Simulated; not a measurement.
# La structure problem

```
La
1.0
    0.00000     3.28098     3.28098
    3.28098     0.00000     3.28098
    3.28098     3.28098     0.00000
La
2
Cartesian
  3.28098   3.28098   3.28098
  4.92147   4.92147   4.92147
```

Problem. Give the reciprocal lattice vectors (with 2π) and the volume of the Brillouin zone.

Solution. rows in 1/Å:
```
-0.9575   0.9575   0.9575
 0.9575  -0.9575   0.9575
 0.9575   0.9575  -0.9575
```

Zone volume 3.512 Å⁻³.

Problem. How many irreducible k-points remain of a Γ-centred 10×10×10 mesh, with time reversal?

Solution. 47 of 1000.

Cell and atoms are relaxed ones (PBEsol, not spin-polarised, no dispersion term). This is a model phase: the elements were set into a structure type, and it need not exist. Analysis: spglib and pymatgen, 0.01 Å.
